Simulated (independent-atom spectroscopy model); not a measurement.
## X-ray reflectivity of MoSe₂ / Si

Model calculation of the specular X-ray reflectivity by Parratt recursion with Névot-Croce roughness and Henke factors; no beam divergence or background; θ is the grazing angle of incidence, not 2θ. Photon energy 8047.8 eV; layers from the top.

| layer | density (g/cm³) | thickness (nm) | roughness of its top (nm) |
| --- | --- | --- | --- |
| MoSe₂ | 6.63 | 4.51 | 0.82 |
| Si | 2.33 | substrate | 0.72 |

(θ (°), log₁₀ R): (0.100, -0.01), (0.150, -0.02), (0.200, -0.04), (0.250, -0.33), (0.300, -0.57), (0.350, -0.77), (0.400, -0.96), (0.450, -1.15), (0.500, -1.34), (0.550, -1.54), (0.600, -1.74), (0.650, -1.96), (0.700, -2.19), (0.750, -2.45), (0.800, -2.73), (0.850, -3.04), (0.900, -3.41), (0.950, -3.85), (1.000, -4.38), (1.050, -4.73), (1.100, -4.55), (1.150, -4.34), (1.200, -4.22), (1.250, -4.17), (1.300, -4.17), (1.350, -4.21), (1.400, -4.28), (1.450, -4.38), (1.500, -4.50), (1.550, -4.65), (1.600, -4.82), (1.650, -5.02), (1.700, -5.24), (1.750, -5.51), (1.800, -5.82), (1.850, -6.20), (1.900, -6.71), (1.950, -7.53), (2.000, -8.49), (2.050, -7.48)

The reflectivity stays below one half from 0.25° on. Away from its ends the grid shows 2 minima deeper than 0.02 in log₁₀ R, and log₁₀ R is -7.5 at 2.05°.
